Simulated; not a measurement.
**AcRhSi in the BaPtSb-type structure**

Computed with an electronic-structure code (plane waves, PAW, 600 eV cutoff): PBEsol, scalar-relativistic, no spin polarisation, 8×8×8 k-mesh, Gaussian smearing of 0.05 eV; PAW files: the program's generated set soft_2.

```yaml
crystal:
  lattice:
    - [4.15852, 0.00000, 0.00000]
    - [-2.07926, 3.60139, 0.00000]
    - [0.00000, 0.00000, 4.53862]
  atoms:
    - { symbol: Ac, position: [0.00000, 0.00000, 0.00000] }
    - { symbol: Rh, position: [0.66667, 0.33333, 0.50000] }
    - { symbol: Si, position: [0.33333, 0.66667, 0.50000] }
```

This is a trial structure made by placing the elements on a prototype's sites, so it needn't be the stable form.

The run above is the reference. The same cell was run again with other input settings; several of them aren't fit for production, so the rows show the settings' effect and aren't properties of the material.

```tsv
keys changed	outcome	ΔE (meV/atom)	P (GPa)	gap on the mesh (eV)	cell moment (μB)	largest force component (eV/Å)	SCF iterations	rough core-seconds	new warnings
none (reference)	converged	0.0	0.0	metal	–	0.000	–	–	–
scf.occupations.width: 0.05 → null; scf.occupations.method: "gaussian" → "tetrahedron_uncorrected"; hamiltonian.pseudopotentials: {"kind": "paw", "source": "jth"}; hamiltonian.hubbard: {"sites": [{"species": "Rh", "l": "d", "u_eff": 5.0}], "double_counting": "amf"}	refused	–	–	–	–	–	0	0.1	–
scf.n_extra_bands: 2	converged	0.0	0.0	metal	–	0.000	10	18	–
scf.algorithm: "direct_min"	converged	0.0	0.0	metal	–	0.000	9	80	–
```

These changes also left energy (to 0.1 meV/atom), pressure, gap, moment and forces as in the reference: scf.n_extra_bands: 16; scf.occupations.method: "gaussian" → "cold"; scf.occupations.width: 0.05 → 0.1 | scf.n_extra_bands: 32.

ΔE is the energy with the smearing extrapolated to zero. It is left out where the change alters the Hamiltonian or the spin treatment. The varied runs start from atomic densities (corrected by the program's trained start where that serves), with the default search for lower states unless a row changes it.

- Message for «scf.occupations.width: 0.05 → null; scf.occupations.method: "gaussian" → "tetrahedron_uncorrected"; hamiltonian.pseudopotentials: {"kind": "paw", "source": "jth"}; hamiltonian.hubbard: {"sites": [{"species": "Rh", "l": "d", "u_eff": 5.0}], "double_counting": "amf"}»: inconsistent input (hamiltonian.pseudopotentials.source, hamiltonian.xc, hamiltonian.pseudopotentials.xc_functional): this build's library has no table of `source: jth` for `kind: paw` and the PBEsol files: it has one for `kind: paw` and the PBE files, or for `kind: paw` and the LDA files. Leave `source` out

**Question.** What happens with these changes: scf.occupations.method: "gaussian" → "methfessel_paxton"; scf.occupations.width: 0.05 → 0.025; basis.ecutrho_ratio: 5 → 4?

**Answer.** outcome converged, ΔE (meV/atom) 0.0, P (GPa) 0.1, gap on the mesh (eV) metal, largest force component (eV/Å) 0.000, SCF iterations 9, rough core-seconds 20, new warnings cutoff below recommended.

Changing scf.algorithm only steers the path to self-consistency, so the energy stays within 0.5 meV/atom.

1 further run (cut off, refused for memory, with changed atoms or starts, or in doubt) is left out.

Of the reference: For elements this heavy, spin–orbit coupling would shift levels and gaps; it isn't included here.

Hardware for the timed runs behind this: 4 threads of Arm Neoverse V1. The hosts were shared, and the program was a development build.
